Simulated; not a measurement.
Computed properties of PtRhN$_{2}$

PtRhN2:
```
CELL_PARAMETERS angstrom
      1.47086     0.84920     6.21464
     -1.47086     0.84920     6.21464
      0.00000    -1.69840     6.21464
ATOMIC_POSITIONS crystal
  Rh 0.50000 0.50000 0.50000
  Pt 0.00000 0.00000 0.00000
  N  0.89545 0.89545 0.89545
  N  0.10455 0.10455 0.10455
```

Space group R-3m (No. 166); conventional cell a = b = 2.942 Å, c = 18.644 Å, α = β = 90.00°, γ = 120.00°.

Method: plane-wave PAW PBE. Geometry: relaxed at this level of theory. Other levels are named where they apply.

### Cell and energy

```yaml
volume_per_atom: 11.64 Å³
density: 11.62 g/cm³
Formation energy from the elements (no fitted shifts): 0.58 eV/atom
```

### Electronic structure

```yaml
electronic_character: metallic (no gap)
Density of states at the Fermi level: 0.79 states/eV per atom (mean over ±0.08 eV)
```

### Magnetism

```yaml
magnetic_order: non-magnetic (starting moments vanished)
```

The start of the workflow was typed in or built on a structure type; neither database checked (COD, Materials Project) lists it. Its standing as an ambient phase is unchecked. The PBE relaxation kept the symmetry of its start; whether a distortion lowers the energy is not shown. The workflow began spin-polarised and lost its moments. Its formation energy is positive at this level, so the cell may be metastable or incomplete. The references are the lowest solids computed at this level, not always the standard phases (solids in place of the gases). Spin–orbit coupling is left out wherever it is not named.

Potentials: the earlier of the program's two PAW sets.
